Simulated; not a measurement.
The computed numbers are results of PBE+U (U_eff = 3 eV on X's open shell), scalar-relativistic (collinear spin) in a plane-wave PAW code at 420 eV, 8×8×8 k-mesh, Gaussian smearing of 0.05 eV; PAW files: the program's generated set soft_2.

A crystal of composition XTe, relaxed at this level of theory, gives this pattern between 10° and 80°.

Cu Kα1 powder pattern (kinematic, no thermal factors).
```json
{"2θ (°)": "21.45", "relative intensity": "100"}
{"2θ (°)": "24.81", "relative intensity": "8"}
{"2θ (°)": "35.38", "relative intensity": "79"}
{"2θ (°)": "41.74", "relative intensity": "55"}
{"2θ (°)": "43.69", "relative intensity": "3"}
{"2θ (°)": "50.90", "relative intensity": "14"}
{"2θ (°)": "55.84", "relative intensity": "24"}
{"2θ (°)": "57.42", "relative intensity": "4"}
{"2θ (°)": "63.51", "relative intensity": "30"}
{"2θ (°)": "67.86", "relative intensity": "18"}
{"2θ (°)": "74.84", "relative intensity": "9"}
{"2θ (°)": "78.92", "relative intensity": "18"}
```

Problem. Which lattice and cell does the pattern come from?

Solution. Cubic, space group F-43m (No. 216), a = 7.171 Å, b = 7.171 Å, c = 7.171 Å, α = 90.00°, β = 90.00°, γ = 90.00°. The line positions fix the lattice at most, not the space group, and lines under 1 % of the strongest aren't listed; this is the group of the computed cell.

The calculation on XTe, where X is one element, gave:

```json
{"Band gap": "zero (metallic)", "Density of states at the Fermi level": "0.99 states/(eV·atom)", "Magnetic state": "ferromagnetic (the only order tried)", "Site spin moments": "X 1.82 μB", "Spin moment of the cell": "2.40 μB", "Bader charges": "X 1.34; Te -1.34 e", "f electrons (orthogonalised atomic orbitals)": "X 1.99"}
```

Sites: X on 4a, Te on 4d.

Problem. Which element is X?
A. Bi
B. Ac
C. At
D. Pa

Solution. D. X is Pa, so the compound is PaTe.

This is a trial structure: such lanthanide and actinide compounds mostly take the rock-salt structure.

Open d and f shells can converge to several self-consistent states; this is the one that the run reached. Scalar-relativistic only: spin–orbit splittings of the heavy atoms' levels are missing. Site moments are of spin, integrated over atomic spheres. Outside insulating oxides and halides a U of this size tends to overlocalise the f electrons and swell the cell by several per cent or more; the magnetism that it makes in a metal isn't a prediction either. Only parallel moments were tried, so the real magnetic order may be another.

Run time: the run behind this (2 atoms in its input, 2 SCF iterations) took 6.4 min of wall time on 2 threads (processor not recorded). The program was a development build.
